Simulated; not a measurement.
**HfF5 and its competing phases**

Method: DFT PBE, scalar-relativistic, plane waves, PAW. All cells share a 420 eV cutoff and Γ-centred k meshes spaced at most about 0.3 Å⁻¹ (about 0.25 or finer for metals, 2π included). No spin polarisation.

Energies over the elements count from the elements' standard structures at the same level (F₂ as a molecule), with no fitted energy shifts.

All energies are static (0 K, no zero-point motion). No dispersion correction is applied, so the spacing and binding between layers, chains or molecules are poorly described (HfF5 Cmmm). Spin–orbit coupling, which can matter for Hf, is left out. In HfF5 Cmmm an odd number of electrons in the primitive cell allows no gap without spin; a larger cell or a magnetic state could open one. A magnetic state wasn't ruled out in cells without spin, among them HfF5 Cmmm.

The competitors are the elements and 1 reference phase of this chemical system (from databases or known types: HfF4), relaxed at the same level; other known phases may be missing.

The candidate was reached from: random cell.

```xyz
6
Lattice="2.0865 -5.5311 0.0000 2.0865 5.5311 0.0000 0.0000 0.0000 5.1144" Properties=species:S:1:pos:R:3 pbc="T T T"
Hf    2.0865    0.0000    2.5572
F     2.0865    1.4591    3.9089
F     2.0865   -1.4591    3.9089
F     2.0865   -1.4591    1.2055
F     2.0865    1.4591    1.2055
F     0.0000    0.0000    2.5572
```

Question: Where does it stand against these competitors?

Answer: Not stable. Its formation energy is -2.861 eV/atom. The lowest competing mixture at this composition is this:

```json
{"phase": "F₂ gas", "space group": "-", "source": "element", "share of atoms": "0.1667", "ΔE_f (eV/atom)": "0.000"}
{"phase": "HfF4", "space group": "C2/c (No. 15)", "source": "Materials Project", "share of atoms": "0.8333", "ΔE_f (eV/atom)": "-3.710"}
```

The mixture lies at -3.092 eV/atom, and the candidate lies 0.23 eV/atom above it. The candidate matches no cell in the subsets of the Crystallography Open Database and the Materials Project at hand. Such a cell could exist only far from equilibrium.
